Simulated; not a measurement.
# Sensitivity of the gradients in ZrO2 with Nb replacing Zr to the input

Cell: a supercell of ZrO2 (baddeleyite type, P2_1/c) built from an entry of the Crystallography Open Database (COD; perhaps a calculated or model structure), with all atoms left at the host's positions.

```
CELL_PARAMETERS angstrom
-5.99646 5.20230 5.25516
4.30094 -5.20230 5.25516
5.99646 5.20230 -5.25516
ATOMIC_POSITIONS crystal
Nb 0.12435 0.24260 0.15795
Zr 0.62435 0.74260 0.15795
Zr 0.62435 0.24260 0.65795
Zr 0.12435 0.74260 0.65795
Zr 0.41535 0.50740 0.63175
Zr 0.91535 0.00740 0.63175
Zr 0.91535 0.50740 0.13175
Zr 0.41535 0.00740 0.13175
Zr 0.87565 0.75740 0.84205
Zr 0.37565 0.25740 0.84205
Zr 0.37565 0.75740 0.34205
Zr 0.87565 0.25740 0.34205
Zr 0.58465 0.49260 0.36825
Zr 0.08465 0.99260 0.36825
Zr 0.08465 0.49260 0.86825
Zr 0.58465 0.99260 0.86825
O 0.61755 0.46410 0.60245
O 0.11755 0.96410 0.60245
O 0.11755 0.46410 0.10245
O 0.61755 0.96410 0.10245
O 0.13835 0.28590 0.40345
O 0.63835 0.78590 0.40345
O 0.63835 0.28590 0.90345
O 0.13835 0.78590 0.90345
O 0.38245 0.53590 0.39755
O 0.88245 0.03590 0.39755
O 0.88245 0.53590 0.89755
O 0.38245 0.03590 0.89755
O 0.86165 0.71410 0.59655
O 0.36165 0.21410 0.59655
O 0.36165 0.71410 0.09655
O 0.86165 0.21410 0.09655
O 0.33890 0.20785 0.20045
O 0.83890 0.70785 0.20045
O 0.83890 0.20785 0.70045
O 0.33890 0.70785 0.70045
O 0.49260 0.54215 0.88105
O 0.99260 0.04215 0.88105
O 0.99260 0.54215 0.38105
O 0.49260 0.04215 0.38105
O 0.66110 0.79215 0.79955
O 0.16110 0.29215 0.79955
O 0.16110 0.79215 0.29955
O 0.66110 0.29215 0.29955
O 0.50740 0.45785 0.11895
O 0.00740 0.95785 0.11895
O 0.00740 0.45785 0.61895
O 0.50740 0.95785 0.61895
```

Atom numbers follow the list; atoms alike are taken as one site, whose name carries the number of the first.

Reference run. Computed with an electronic-structure code: DFT, PBE, plane waves and PAW, scalar-relativistic, 420 eV cutoff, Γ-centred 3×3×3 k-points, Fermi–Dirac smearing 0.01 eV, cell charge +1.

Q: The input is changed as follows: `total_charge`: 1 → 0; `basis.ecutwfc`: not typed → 700 eV. What happens to V_zz (10²¹ V/m²) and η?

A: 

```csv
site,atom,V_zz reference,η reference,V_zz changed,η changed
Nb,1,4.81,0.33,9.70,0.50
Zr6,6,5.56,0.13,5.12,0.16
Zr8,8,4.71,0.67,5.06,0.35
Zr13,13,5.22,0.32,5.01,0.24
Zr15,15,5.48,0.06,5.16,0.17
O19,19,2.68,0.89,1.84,0.76
O21,21,3.44,0.56,2.37,0.32
O25,25,2.65,0.48,1.44,0.80
O29,29,-1.01,0.93,1.04,0.63
O33,33,3.15,0.52,2.69,0.39
O38,38,3.25,0.11,2.31,0.58
O46,46,3.41,0.28,2.18,0.55
```

The largest change of V_zz along a kept axis is on Nb, from 4.81 to 9.70. In per cent, |V_zz| changes by +102 on Nb, -8 to +8 on Zr, -46 to -14 on O (all sites that start above 2). Where |V_zz| stays above 0.1 and the axes keep their order, η moves most on O38, from 0.11 to 0.58. On Zr6, Nb V_xx and V_yy change places (or their axes turn by over 50°), so the two values of η hide a larger change. On O29 the largest principal value lies along another axis in the second run, so the two V_zz can't be compared directly. The table leaves out 36 of the 48 sites, with |V_zz| up to 5.42; their tensors move by 0.83 at most along any direction. The statements above cover all sites. The changed cell is neutral, so it isn't the same charge state. It has an odd number of electrons and no spin polarisation, so the extra carrier is shared by both spins and spread out, where a real one carries spin and can localise. The gap no longer holds the Fermi energy in the changed run, so its gradients also hang on the k-mesh and the smearing. SCF iterations: 10 and 25.

On the reference run: The defect repeats with the cell of 48 atoms, so it feels its images: sites between two images don't show the values beside a lone defect, and zeros or small values of η there can come from the images' arrangement. O and Zr carry a gradient in the pure host already, so the values there aren't the defect's effect alone. A uniform background compensates the cell's charge. Without spin–orbit coupling (the program notes it for Nb and Zr) the gradients can shift by some per cent, and by up to a factor of two, as the program warns. The neighbours have not yet relaxed around the defect (largest force 2.7 eV/Å), so a real crystal will differ.

Of two timed runs behind this (inputs of 48 atoms), the shorter took 1.8 min of wall time and the longer 5.7 min, on 4 threads of Arm Neoverse V2. Launch command: `dft run input.yaml --threads 4 --pin off --max-ram 8192MiB --backend cpu --events-out ev --progress --plain --runs-dir out`. The machines were shared, and the program was a development build.
